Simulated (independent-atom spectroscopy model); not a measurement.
**X-ray reflectivity of IrO₂ / Si₃N₄ / Zr / MgO**

Simulated: specular X-ray reflectivity by Parratt recursion with Névot-Croce roughness and Henke factors; no beam divergence or background; θ is the grazing angle of incidence, not 2θ. Photon energy 10000 eV; layers from the top.

| layer | density (g/cm³) | thickness (nm) | roughness of its top (nm) |
| --- | --- | --- | --- |
| IrO₂ | 9.97 | 3.81 | 0.28 |
| Si₃N₄ | 3.14 | 9.22 | 0.91 |
| Zr | 6.4 | 41.7 | 0.59 |
| MgO | 3.58 | substrate | 0.13 |

(θ (°), log₁₀ R): (0.060, -0.01), (0.070, -0.01), (0.080, -0.01), (0.090, -0.02), (0.100, -0.02), (0.110, -0.02), (0.120, -0.02), (0.130, -0.02), (0.140, -0.03), (0.150, -0.03), (0.160, -0.03), (0.170, -0.04), (0.180, -0.04), (0.190, -0.04), (0.200, -0.05), (0.210, -0.06), (0.220, -0.07), (0.230, -0.08), (0.240, -0.11), (0.250, -0.19), (0.260, -0.52), (0.270, -0.83), (0.280, -0.43), (0.290, -0.59), (0.300, -0.45), (0.310, -0.43), (0.320, -0.58), (0.330, -0.64), (0.340, -0.56), (0.350, -0.59), (0.360, -0.73), (0.370, -0.88), (0.380, -0.88), (0.390, -0.85), (0.400, -0.93), (0.410, -1.13), (0.420, -1.31), (0.430, -1.29), (0.440, -1.24), (0.450, -1.30), (0.460, -1.49), (0.470, -1.66), (0.480, -1.59), (0.490, -1.46), (0.500, -1.44), (0.510, -1.53), (0.520, -1.66), (0.530, -1.67), (0.540, -1.56), (0.550, -1.49), (0.560, -1.51), (0.570, -1.61), (0.580, -1.74), (0.590, -1.76), (0.600, -1.70), (0.610, -1.66), (0.620, -1.71), (0.630, -1.84), (0.640, -2.02), (0.650, -2.11)

The reflectivity stays below one half from 0.26° on. Away from its ends the grid shows 8 minima deeper than 0.02 in log₁₀ R, and log₁₀ R is -2.1 at 0.65°.
